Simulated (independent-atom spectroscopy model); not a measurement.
## AlAgP₂Se₆: electron backscattering and penetration

Material: AlAgP₂Se₆, density 4.385 g/cm³ (from a DFT-relaxed cell). Monte Carlo simulation with 6000 electron tracks, free-atom Dirac elastic cross sections and the Joy-Luo stopping power; no straggling, secondaries or channelling.

Beam tilt 0° from the normal.

```csv
beam (keV),backscatter coefficient,mean exit energy / beam energy,depth holding 99 % of tracks (nm),median deposition depth (nm),radius holding 90 % of exits (nm)
7,0.32,0.70,390,120,210
15,0.32,0.69,1300,420,760
30,0.32,0.70,4200,1300,2400
```

Run: 1.7 s of CPU time on 1 thread of Intel(R) Xeon(R) Processor @ 2.60GHz (shared host), peak memory 0.87 GiB.
